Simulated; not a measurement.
The start is a generated trial cell of Sn in the lonsdaleite structure type. The structure is fully relaxed (lattice and positions, P = 0) with r2SCAN (plane waves to 500 eV, PAW, scalar-relativistic). The first steps use a coarse 9×9×5 k-mesh.

The start:
```
CELL_PARAMETERS angstrom
      4.32053     0.00000     0.00000
     -2.16026     3.74169     0.00000
      0.00000     0.00000     7.20605
ATOMIC_POSITIONS crystal
  Sn 0.33333 0.66667 0.05995
  Sn 0.66667 0.33333 0.55995
  Sn 0.66667 0.33333 0.94005
  Sn 0.33333 0.66667 0.44005
```

* **Initial pressure**: +13.5 GPa (positive: the cell is compressed)
* **Largest initial force**: 0.76 eV/Å, on Sn1, Sn2, Sn3, Sn4 (atoms numbered as listed)
* **Outcome**: The space group stays P6₃/mmc (No. 194) (the run could not lower it); the end is AFLOW prototype A_hP4_194_f (as in C), with 4 atoms in the primitive cell
* **Volume change**: +21.5 %, from 29.12 to 35.39 Å³/atom
* **Shortest distances (start → end)**: The closest pairs of elements (up to four, under 3.6 Å), start → end: Sn–Sn 2.64 → 2.84 Å
* **Band gap at the end**: no gap on the sampled points, where the bands overlap only slightly; such a result is sensitive to mesh and level
* **Optimiser moves**: 6

Relaxed structure:

```cif
data_Sn4
_chemical_formula_sum 'Sn4'
_space_group_name_H-M_alt 'P63/mmc'
_space_group_IT_number 194
_space_group_name_Hall '-P 6c 2c'
_cell_length_a 4.62941
_cell_length_b 4.62941
_cell_length_c 7.62668
_cell_angle_alpha 90.000
_cell_angle_beta 90.000
_cell_angle_gamma 120.000
loop_
_atom_site_label
_atom_site_type_symbol
_atom_site_symmetry_multiplicity
_atom_site_Wyckoff_symbol
_atom_site_fract_x
_atom_site_fract_y
_atom_site_fract_z
_atom_site_occupancy
Sn1 Sn 4 f 0.33333 0.66667 0.06289 1
```

Final values are on a 12×12×6 k-mesh of the relaxed cell. No spin polarisation in the result.

The run could not lose the symmetry of its start; a randomly shaken copy of 8 atoms returns to this structure.

The relaxed structure here is a generated cell of Sn: the first start was made by placing the elements on the sites of a structure type, and the end was not matched to a known phase here, so it may be hypothetical. Known forms of Sn include space group No. 141, 227.
